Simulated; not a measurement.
Input and command of a calculation (plane waves; scalar-relativistic PAW potentials unless the input names others):

```yaml
crystal:
  lattice:
    - [6.9142654484, -1.922965415, 0.0]
    - [6.9142654484, 1.922965415, 0.0]
    - [-0.7468658507, 0.0, 6.2888139324]
  atoms:
    - { symbol: Si, position: [0.05552936, 0.05552936, 0.87396351] }
    - { symbol: Si, position: [0.94447064, 0.94447064, 0.12603649] }
    - { symbol: Si, position: [0.55899935, 0.55899935, 0.65339544] }
    - { symbol: Si, position: [0.44100065, 0.44100065, 0.34660456] }
    - { symbol: Si, position: [0.21274266, 0.21274266, 0.05730781] }
    - { symbol: Si, position: [0.78725734, 0.78725734, 0.94269219] }
    - { symbol: Si, position: [0.72710933, 0.72710933, 0.58557765] }
    - { symbol: Si, position: [0.27289067, 0.27289067, 0.41442235] }
basis:
  ecutwfc: 420
kpoints:
  mp_grid: { grid: [10, 10, 6] }
hamiltonian:
  xc: pbe
scf:
  occupations: { method: gaussian, width: 1.0 }
  max_iter: 50
output:
  forces: true
  eigenvalues: true
  stress: true
```

```bash
dft run input.yaml --threads 2 --pin off --max-ram 5120MiB --backend cpu --events-out ev --progress --plain --runs-dir out
```

Abridged log:
```
Basis set: ecut = 420 eV, 3267 PW (Γ), exchange–correlation on 96×96×90 points (8 copies of the dense FFT grid, shifted against one another)
Bands: 27, of which v1, the nominal top of the filled ones, is band 16 counted from 1 (15 counted from 0)
Symmetry: 4 space group operations
k-points: 172 of 600
SCF iter   1: F=—  HF=-5086.053996 eV  |F-HF|=—  |Δ(HF+E_count)|=         —  Δρ=1.87e-3  dr2=8.31e-3  ethr=1.77e-3  ⟨swp⟩=6.5  Hψ=25196  notcnv=0
SCF iter   2: F=—  HF=-5086.054440 eV  |F-HF|=—  |Δ(HF+E_count)|=   4.43e-4  Δρ=1.08e-3  dr2=2.82e-3  ethr=2.60e-5  ⟨swp⟩=2.0  Hψ=7606  notcnv=0
SCF iter   3: F=—  HF=-5086.054352 eV  |F-HF|=—  |Δ(HF+E_count)|=   8.80e-5  Δρ=1.44e-4  dr2=9.93e-5  ethr=8.81e-6  ⟨swp⟩=2.5  Hψ=7462  notcnv=0
SCF iter   4: F=—  HF=-5086.054335 eV  |F-HF|=—  |Δ(HF+E_count)|=   1.68e-5  Δρ=6.43e-5  dr2=1.49e-5  ethr=3.10e-7  ⟨swp⟩=2.0  Hψ=7791  notcnv=0
SCF iter   5: F=—  HF=-5086.054343 eV  |F-HF|=—  |Δ(HF+E_count)|=   8.03e-6  Δρ=1.60e-5  dr2=9.16e-7  ethr=4.67e-8  ⟨swp⟩=2.5  Hψ=8047  notcnv=0
SCF iter   6: F=-5086.054344 eV  HF=-5086.054344 eV  |F-HF|=5.97e-8  |Δ(HF+E_count)|=   1.26e-6  Δρ=4.19e-6  dr2=7.44e-8  ethr=3.13e-10  ⟨swp⟩=8.2  Hψ=25166  notcnv=0
SCF 1 converged in 6 iterations: F = -5086.054344 eV  dr2 = 7.44e-8
SCF converged after 6 iterations
Free energy (F): -5086.054344 eV
Harris-Foulkes:  -5086.054344 eV  (|F-HF|=5.97e-8)
Internal energy: -5085.530045 eV  (E = F + TS)
E sigma→0 (E₀):  -5085.792195 eV
Entropy (-TS):   -0.524299 eV (-65.537 meV/atom)
Fermi energy:    6.019972 eV
--- Forces (eV/Å), atoms counted from 1 ---
  atom   1  Si    -0.02353847     0.00000000    -0.07294466
  atom   2  Si     0.02353847     0.00000000     0.07294466
  atom   3  Si     0.02125032     0.00000000    -0.02449929
  atom   4  Si    -0.02125032     0.00000000     0.02449929
  atom   5  Si    -0.06133503     0.00000000    -0.06400521
  atom   6  Si     0.06133503     0.00000000     0.06400521
  atom   7  Si    -0.13884893     0.00000000    -0.08868454
  atom   8  Si     0.13884893     0.00000000     0.08868454
--- Stress (GPa, compression-positive) ---
        1.193891       0.000000       0.093027
        0.000000       1.630193       0.000000
        0.093027       0.000000       1.481203
  P = ⅓ Tr σ = 1.4351 GPa (14.351 kbar)
```

Question: What should be changed?

Answer: The fault is a smearing of electronvolts (scf.occupations: {"method": "gaussian", "width": 0.01} → {"method": "gaussian", "width": 1.0}, the first being the value of the sound run). Setting it back cures it. The run converged all the same, with an energy at zero smearing 15.67 meV/atom above the reference's, pressure 1.44 GPa, largest force 0.165 eV/Å, gap on the mesh 0.30 eV, so convergence alone doesn't show that an input is right. A reference run from the same start on usual settings converged with pressure 1.39 GPa, largest force 0.033 eV/Å, gap on the mesh 0.27 eV.

It took 15 s on 2 threads of Intel(R) Xeon(R) Platinum 8488C (Sapphire Rapids) (shared host), peak memory 0.88 GiB.